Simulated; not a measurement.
**SrP$_{4}$ in the program, settings compared**

Run with:

```bash
dft run input.yaml --threads 1 --pin off --max-ram 2560MiB --backend cpu --events-out ev --progress --plain --runs-dir out
```

Input:

```yaml
crystal:
  lattice:
    - [0.0, 4.423235, 0.0]
    - [4.423235, 0.0, 0.0]
    - [2.211618, 2.211618, -5.354705]
  atoms:
    - { symbol: Sr, position: [0.0, 0.0, 0.0] }
    - { symbol: P, position: [0.38, 0.38, 0.24] }
    - { symbol: P, position: [0.62, 0.62, 0.76] }
    - { symbol: P, position: [0.75, 0.25, 0.5] }
    - { symbol: P, position: [0.25, 0.75, 0.5] }
  symmetry: { tolerance: 0.0003 }
kpoints:
  mp_grid: { grid: [5, 5, 5], shift: [0, 0, 0] }
magnetization:
  spin_polarized: false
scf:
  occupations: { method: fermi_dirac }
hamiltonian:
  pseudopotentials: { kind: paw }
  xc: pbe
basis:
  ecutwfc: 420
output:
  forces: true
  stress: true
  eigenvalues: true
  write_density: true
  write_potential: true
  elf: true
  volumetric_format: npy
```

Origin of the cell: a known structure type with other elements, at an estimated volume, so it need not be a known compound.

The smearing width isn't typed, so it takes its default of 0.1 eV.

Output of this run (shortened):

```
Pseudopotentials: kind: paw
Pseudopotential: Sr, paw, valence charge 10, recommended cutoff 420 eV (normal), Sr.paw
Pseudopotential: P, paw, valence charge 5, recommended cutoff 420 eV (normal), P.paw
Functional definition: PBE
  exchange = pbe_x(kappa = kappa, mu = beta*pi^2/3)
  correlation = pbe_c(beta = beta)
Crystal: 5 atoms, lattice volume = 104.765 Å³
Basis set: ecut = 420 eV, 2081 PW (Γ), exchange–correlation on 60×60×90 points (8 copies of the dense FFT grid, shifted against one another)
Bands: 20, of which v1, the nominal top of the filled ones, is band 15 counted from 1 (14 counted from 0)
Symmetry: 16 space group operations
Space group: I4/mmm (ITA 139), of the structure as read, at distance tolerance 1.4e-3 Å
k-points: 18 of 125
[… 4 lines left out …]
Initial density: superposition of atomic densities (neutral atoms: chi_scale 0, normalization atom), corrected by the library's trained network
Functional: x = pbe(κ = 0.804, μ = 0.219515), c = pbe(β = 0.066725)
SCF iter   1: F=—  HF=-6566.527847 eV  Δρ=2.31e-3  dr2=4.58e-3
SCF iter   2: F=—  HF=-6566.528690 eV  Δρ=1.32e-3  dr2=1.56e-3
SCF iter   3: F=—  HF=-6566.528886 eV  Δρ=2.55e-4  dr2=7.43e-5
SCF iter   4: F=—  HF=-6566.528890 eV  Δρ=8.76e-5  dr2=7.70e-6
SCF iter   5: F=—  HF=-6566.528893 eV  Δρ=1.72e-5  dr2=5.62e-7
SCF iter   6: F=-6566.528893 eV  HF=-6566.528893 eV  Δρ=5.25e-6  dr2=4.13e-8
SCF 1 converged in 6 iterations: F = -6566.528893 eV  dr2 = 4.13e-8
SCF converged after 6 iterations
Free energy (F): -6566.528893 eV
Harris-Foulkes:  -6566.528893 eV  (|F-HF|=2.49e-9)
Internal energy: -6566.412632 eV  (E = F + TS)
E sigma→0 (E₀):  -6566.470763 eV
Entropy (-TS):   -0.116261 eV (-23.252 meV/atom)
Fermi energy:    8.634420 eV
--- Per-component energies (eV) ---
  E_band       = -45.717168
  E_kinetic    = 516.364279
  E_local      = -777.415120  (includes V_loc(G=0)·N_el)
  E_nonlocal   = 336.082446
  E_hartree    = 174.906578
  E_xc         = -415.303733
  E_vxc        = -400.242363  (∫ρ·V_xc dr)
  E_paw        = -4971.412380  (= ΣΔE_a)
  E_vpaw       = -70.318380  (= ΣTr[D̂ρ^β])
  E_aug_tail   = 0.000013  (compensation charges beyond the density's cutoff)
  E_ewald      = -1429.634716
  E_smearing   = -0.116261  (= −TS)
  Σ components = -6566.528893   (vs F -6566.528893, Δ=0.00e0)
--- Forces (eV/Å), atoms counted from 1 ---
  atom   1  Sr    -0.000000    -0.000000     0.000000
  atom   2  P      0.000000     0.000000    -0.660999
  atom   3  P     -0.000000    -0.000000     0.660999
  atom   4  P      0.000000    -0.000000     0.000000
  atom   5  P     -0.000000     0.000000    -0.000000
  max |Σ_I F_I| component: 4.44e-16 eV/Å
--- Stress (GPa, compression-positive) ---
       -2.031579      -0.000000       0.000000
       -0.000000      -2.031579       0.000000
        0.000000       0.000000      -7.913143
  P = ⅓ Tr σ = -3.9921 GPa (-39.921 kbar)
```

The same input was run again with these changes:

1. `scf.occupations.method` fermi_dirac → cold; `scf.occupations.width` default → 0.001
2. `basis.ecutwfc` 420 → "33.1 Ry"; `scf.mixing.algorithm` default → anderson; `scf.mixing.beta` default → 0.2; `accuracy` default → low
3. `accuracy` default → medium
4. `magnetization` { spin_polarized: false } → { spin_polarized: true, spin_orbit: true }; `hamiltonian.pseudopotentials` { kind: paw } → { kind: nc }; `scf.max_iter` default → 100; typed moments: none

```csv
run,end,SCF iterations,P (GPa),max force component (eV/Å),moment (μB),ΔE(σ→0) (meV/atom)
base,converged,6,-3.99,0.661,–,0
1,converged,6,-4.14,0.746,–,-0.38
2,converged,9,-3.99,0.661,–,-0.10
3,converged,6,-3.99,0.661,–,0.00
4,input refused,0,–,–,–,–
```

Energies are compared only where functional, datasets, charge and starting cell are the same.

Caveats of the base run: the k mesh is coarse if the cell is a metal.

Time of the base run: 3.5 s of wall time on 1 CPU thread(s) of a shared host, from the program's own first density.
